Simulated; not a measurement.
PbF2:
```
PbF2
1.0
    0.00000     3.00034     3.00034
    3.00034     0.00000     3.00034
    3.00034     3.00034     0.00000
Pb F
1 2
Direct
  0.00000   0.00000   0.00000
  0.25000   0.25000   0.25000
  0.75000   0.75000   0.75000
```

Relaxed with PBE.

Q: Give charges and volumes of the independent atoms from Bader basins, PBE (plane waves, PAW).

A: 

| atom | Bader charge (e) | Bader volume (Å³) |
|---|---|---|
| Pb1 | +1.58 | 21.7 |
| F2 | -0.79 | 15.6 |

Space group Fm-3m (fluorite). The PBE relaxation kept the symmetry of its start; phonons on a q-mesh show no instability. Spin–orbit coupling is left out wherever it is not named.

Potentials: the later of the program's two PAW sets.
